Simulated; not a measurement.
## How far is PAW off for ThPb?

```xyz
4
Lattice="-2.3551 2.3551 5.5798 2.3551 -2.3551 5.5798 2.3551 2.3551 -5.5798" Properties=species:S:1:pos:R:3 pbc="T T T"
Th    0.0000    0.0000    5.5798
Th    2.3551    0.0000    2.7899
Pb    0.0000    2.3551    2.7899
Pb    0.0000    0.0000    0.0000
```

Atoms are numbered in the order listed.

Structure from Materials Project entry mp-672388 (possibly hypothetical), not relaxed further.

Spin–orbit coupling is left out, though it moves levels of the heavy atoms by tenths of an eV or more.

Methods: DFT, PBEsol, PAW with the program's default frozen-core files, scalar-relativistic; DFT, PBEsol, all-electron LAPW, scalar-relativistic.

For PAW: a Γ-centred 12×12×12 k mesh, Fermi–Dirac smearing of 0.03 eV, cutoff 420 eV, no spin polarisation; the PAW files were made with PBE, and the program remakes their frozen cores for this functional. LAPW targets a basis error of 1 meV/atom. The runs share mesh, smearing and spin set-up. Plane-wave (PAW) pressures include the program's estimate of the Pulay term.

Stress and pressure are positive in compression.

Levels count from the Fermi level.

PAW results:

```json
{"quantity": "pressure (GPa)", "PAW": "-3.26"}
{"quantity": "stress xx (GPa)", "PAW": "-3.30"}
{"quantity": "stress zz (GPa)", "PAW": "-3.19"}
{"quantity": "highest filled level at P (eV)", "PAW": "-0.598"}
{"quantity": "lowest empty level at P (eV)", "PAW": "0.894"}
{"quantity": "highest filled level at M (eV)", "PAW": "-0.223"}
{"quantity": "lowest empty level at M (eV)", "PAW": "0.185"}
{"quantity": "highest filled level at S (eV)", "PAW": "-0.088"}
{"quantity": "lowest empty level at S (eV)", "PAW": "0.404"}
```

(1) What does LAPW (all electrons) give for the same quantities?

Results:

(1) 
```
                      quantity    LAPW
                pressure (GPa)   -3.22
               stress xx (GPa)   -3.25
               stress zz (GPa)   -3.16
highest filled level at P (eV)  -0.598
  lowest empty level at P (eV)   0.901
highest filled level at M (eV)  -0.224
  lowest empty level at M (eV)   0.186
highest filled level at S (eV)  -0.089
  lowest empty level at S (eV)   0.406
```

Time and hardware: of two timed runs behind this (inputs of 4 atoms), the shorter needed 77 s of wall time and the longer 5.1 min, on one thread (processor not recorded). The program was a development build.
